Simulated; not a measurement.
Clean, relaxed (001) surface of CoPtO$_{2}$, space group R-3m (No. 166) (top face towards +c; atoms held fixed, by place in the list: 1, 2, 3):

```xyz
7
Lattice="2.8102 0.0000 0.0000 -1.4051 2.4337 0.0000 0.0000 0.0000 24.8253" Properties=species:S:1:pos:R:3 pbc="T T T"
O     0.0000    0.0000    8.5000
Co    0.0000    1.6225    9.4632
O     1.4051    0.8112   10.4265
Pt    1.4051    0.8112   12.4187
O     1.4051    0.8112   14.4105
Co    0.0000    0.0000   15.4077
O     0.0000    1.6225   16.2872
```

These are results of an electronic-structure code, DFT PBEsol, scalar-relativistic, plane waves, PAW, not measurements. Plane waves to 420 eV, a k mesh through Γ of 12×12×1 on the computed 7-atom cell and Gaussian smearing (0.10 eV); no spin polarisation. A dipole correction removes the field between periodic images along c.

E_ads counts from the clean slab and the free adsorbate (spin-polarised where it has unpaired electrons); negative means bound. Heights count from the highest slab atom after relaxation. Δp counts per cell along +c. With the adsorbate the cell is lengthened along c to keep the vacuum.

An adsorbate (one adsorbate per 6.8 Å²) relaxed from the top (O) at (0.33, 0.67) site binds with -2.00 eV, its anchoring atom 1.24 Å over the highest slab atom; the slab's dipole changes by +0.012 e·Å and the work function by -0.29 eV.

Task: Which adsorbate is it? It is a single non-metal or semimetal atom.

Result: N (atom). Other answers can fit too; this one was computed.

Each end is the local minimum or symmetric point that its start leads to. The slab is only 7.8 Å thick, so the energies aren't converged with thickness.

Spin polarisation was left out, and a magnetic state may lie lower.

Wall time of the runs, where recorded: PBEsol single point, 35 s on one thread; PBEsol relaxation (4 runs, 7 to 8 atoms), 17 s to 2.3 min each on 2 threads; PBEsol cell relaxation (4 atoms), 2.6 min on one thread. They ran on Intel Xeon 6975P-C (Granite Rapids) or Intel Xeon at 2.7 GHz (where recorded). Launch command of the longest: `dft run input.yaml --threads 1 --pin off --max-ram 2560MiB --backend cpu --events-out ev --progress --plain --runs-dir out`. Each time covers all that its run computed. Some hosts were shared, and the program was a development build.
